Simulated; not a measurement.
Given:

Ag₂S:
```yaml
crystal:
  lattice:
    - [2.32180, -3.38233, 0.00000]
    - [2.32180, 3.38233, 0.00000]
    - [0.00000, 0.00000, 6.97545]
  atoms:
    - { symbol: Ag, position: [0.50000, 0.50000, 0.00000] }
    - { symbol: Ag, position: [0.87688, 0.12312, 0.25000] }
    - { symbol: Ag, position: [0.12312, 0.87688, 0.75000] }
    - { symbol: Ag, position: [0.50000, 0.50000, 0.50000] }
    - { symbol: S, position: [0.73918, 0.26082, 0.75000] }
    - { symbol: S, position: [0.26082, 0.73918, 0.25000] }
```

This is the LDA-relaxed structure. Cartesian axes are those of the cell as given.

Task: All from DFT-LDA with PAW potentials, unless another level is named. Give the static dielectric constant ε0 (ions relaxed, cell fixed).

Result: 20.2 (xx), 14.8 (yy), 20.9 (zz).

Task: And the electronic dielectric constant ε∞ (DFPT)?

Result: 13.6 (xx), 11.9 (yy), 10.3 (zz).

Task: What about the Born charges (a third of the trace)?

Result: Ag +0.90 to +0.97, S -1.87 e.

Space group Cmcm. The first step of the workflow began from a Materials Project structure, measured or hypothetical; the Crystallography Open Database copy checked does not list it. COD files the formula under space group No. 4, 14, so this cell is another polymorph or a model. Whether it is the stable phase at ambient conditions was not checked. The LDA relaxation kept the symmetry of its start; of distortions, only those at the zone centre were tested. The run is not spin-polarised. Scalar-relativistic: spin–orbit coupling is off unless named, which matters more the heavier the elements.

Potentials: the later of the program's two PAW sets.
